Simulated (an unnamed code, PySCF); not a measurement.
Q: A design asks for atomisation energy 270 to 410 kcal/mol (CCSD(T)/CBS(cc-pVQZ,cc-pV5Z) + [CCSDT(Q) - CCSD(T)]/cc-pVDZ + core + X2C, the unnamed code); dipole moment 1.2 to 1.6 D (ωB97X/def2-TZVPD, PySCF). Which of the computed substances qualify?

A: This is not unique; one that fits is 

```
substance                             atomisation energy  dipole moment                                                                                             conditions
------------------------------------  ------------------  -------------  -----------------------------------------------------------------------------------------------------
CHF2 (SMILES F[CH]F, multiplicity 2)      329.3 kcal/mol         1.40 D  electronic, to ground-state atoms. No spin-orbit coupling; gas phase, geometry B3LYP-D3(BJ)/def2-TZVP
```

Stability and synthesis are not judged here.
